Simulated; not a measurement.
CaSe:
```yaml
crystal:
  lattice:
    - [4.09786, 0.00000, 0.00000]
    - [0.00000, 4.09786, 0.00000]
    - [0.00000, 0.00000, 33.00000]
  atoms:
    - { symbol: Ca, position: [0.00000, 0.50000, 0.45837] }
    - { symbol: Se, position: [0.50000, 0.00000, 0.45258] }
    - { symbol: Se, position: [0.00000, 0.50000, 0.54742] }
    - { symbol: Ca, position: [0.50000, 0.00000, 0.54163] }
```
The layer is periodic in x and y and isolated along z.

Relaxed with r²SCAN+D4. Plane-wave PAW r²SCAN+D4 gives a gap of 2.84 eV.

**Question.** What gap does HSE06 give on the same cell (PAW)?

**Answer.** 3.37 eV, 0.52 eV more. The hybrid was solved on a coarser mesh and at special points; its gap is the smallest among all of these.

```json
[
 {"k": "Γ", "v1 r²SCAN+D4": "0.00", "c1 r²SCAN+D4": "2.84", "v1 HSE06": "0.00", "c1 HSE06": "3.37"},
 {"k": "M", "v1 r²SCAN+D4": "-0.63", "c1 r²SCAN+D4": "3.29", "v1 HSE06": "___", "c1 HSE06": "___"},
 {"k": "X", "v1 r²SCAN+D4": "-0.90", "c1 r²SCAN+D4": "4.68", "v1 HSE06": "___", "c1 HSE06": "___"}
]
```

**Question.** Top valence (v1) and lowest conduction level (c1) in eV from each method's valence maximum (which need not be a listed point): supply the withheld HSE06 values.

**Answer.** 
- M, v1 HSE06: -0.68
- M, c1 HSE06: 3.86
- X, v1 HSE06: -0.94
- X, c1 HSE06: 5.11

Cost on shared cores: the r²SCAN+D4 run (SCF on a 8×8×1 mesh, then bands and DOS) very roughly 3 core-minutes, the HSE06 run (SCF on 6×6×1, then a few points) about 23 core-minutes (a rough figure); the tasks are unlike.

Space group P4/nmm (square). The layer was typed in or built on a layer type; whether it exists free-standing was not checked. The cell was relaxed with r²SCAN+D4 under the symmetry of its start; whether a distortion lowers the energy is not shown. Spin–orbit coupling is left out wherever it is not named.

Potentials: the later of the program's two PAW sets.
